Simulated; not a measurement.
LiAsF$_{6}$ (space group R-3)

```xyz
8
Lattice="2.4719 1.4271 4.3575 -2.4719 1.4271 4.3575 0.0000 -2.8543 4.3575" Properties=species:S:1:pos:R:3 pbc="T T T"
Li     0.0000     0.0000     6.5362
As     0.0000     0.0000     0.0000
F      0.5602     1.5508     7.7110
F     -0.5602    -1.5508     5.3615
F     -1.6231    -0.2903     7.7110
F      1.6231     0.2903     5.3615
F      1.0630    -1.2605     7.7110
F     -1.0630     1.2605     5.3615
```

E(V) scan at fixed shape, V₀ the volume above. The atoms relax within the cell's symmetry.

The numbers are results of r2SCAN (plane waves to 500 eV, PAW, scalar-relativistic), not measurements. k mesh 8×8×8 (Γ-centred), Fermi-Dirac smearing 0.05 eV. The energy includes the smearing's −TS. Compression counts positive. With the shape held, the modulus is that of even scaling; a crystal free to change shape is softer. LiAsF6 was relaxed with its symmetry unable to fall. This structure of LiAsF6 comes from the Materials Project and wasn't matched to a measured cell, so whether it has been observed is unchecked. ΔE is measured from the relaxed starting cell.

```tsv
V (Å³/atom)	ΔE (meV/atom)
10.376	11.5
10.664	6.0
10.952	2.5
11.241	0.6
11.529	0.0
11.817	0.5
12.105	1.9
12.394	withheld
12.682	6.6
```

Question: Fit a third-order Birch-Murnaghan form (E₀, V₀, B₀, B₀′ free) to the given rows and predict ΔE at V = 12.394.

Answer: Least squares on the 8 given rows: ΔE = E₀ + (9V₀B₀/16)·y²·[2 + (B₀′ − 4)y], y = (V₀/V)^(2/3) − 1, with V₀ = 11.529 Å³/atom, B₀ = 23.91 GPa (160.2 GPa = 1 eV/Å³; the term in eV is multiplied by 1000), B₀′ = 7.31, E₀ = 0.01 meV/atom; root-mean-square residual 0.01 meV/atom. At 12.394 the fit gives 4.0 meV/atom; the calculation gives 4.0 meV/atom, the same to the digits shown. For the pressure the fit gives -1.32 GPa against the computed -1.35 GPa.

(A scan under strain: stresses follow from slopes of the energy per volume, elastic moduli from its curvatures.)
